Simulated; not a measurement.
A starting guess for ZnIn$_{2}$O$_{4}$:

```yaml
crystal:
  lattice:
    - [-2.38178, 2.38178, 4.42025]
    - [2.38178, -2.38178, 4.42025]
    - [2.38178, 2.38178, -4.42025]
  atoms:
    - { symbol: In, position: [0.50000, 0.50000, 0.00000] }
    - { symbol: In, position: [0.25000, 0.75000, 0.50000] }
    - { symbol: Zn, position: [0.00000, 0.00000, 0.00000] }
    - { symbol: O, position: [0.39000, 0.88000, 0.01000] }
    - { symbol: O, position: [0.87000, 0.38000, 0.99000] }
    - { symbol: O, position: [0.12000, 0.13000, 0.51000] }
    - { symbol: O, position: [0.62000, 0.61000, 0.49000] }
```

Question: What pressure and largest force component does DFT-PBE with PAW potentials find here?

Answer: 11.3 GPa and 1.32 eV/Å.

Question: Cell and atoms are relaxed under the start's symmetry. What changes?

Answer: The volume grows by 15.4 % and the energy changes by -142 meV/atom; space group I-4. Structure at the end of this first relaxation, on a 7×7×7 k-mesh:
```yaml
crystal:
  lattice:
    - [-2.39405, 2.39405, 5.04791]
    - [2.39405, -2.39405, 5.04791]
    - [2.39405, 2.39405, -5.04791]
  atoms:
    - { symbol: In, position: [0.50000, 0.50000, 0.00000] }
    - { symbol: In, position: [0.25000, 0.75000, 0.50000] }
    - { symbol: Zn, position: [0.00000, 0.00000, 0.00000] }
    - { symbol: O, position: [0.33263, 0.84893, 0.95727] }
    - { symbol: O, position: [0.89166, 0.37537, 0.04273] }
    - { symbol: O, position: [0.15107, 0.10834, 0.48371] }
    - { symbol: O, position: [0.62463, 0.66737, 0.51629] }
```

A made-up cell: these elements were put on the sites of a structure type; neither database checked (COD, Materials Project) lists it. Its standing as an ambient phase is unchecked. The PBE relaxation kept the symmetry of its start; its stability against distortions is not shown here.

Potentials: the earlier of the program's two PAW sets.
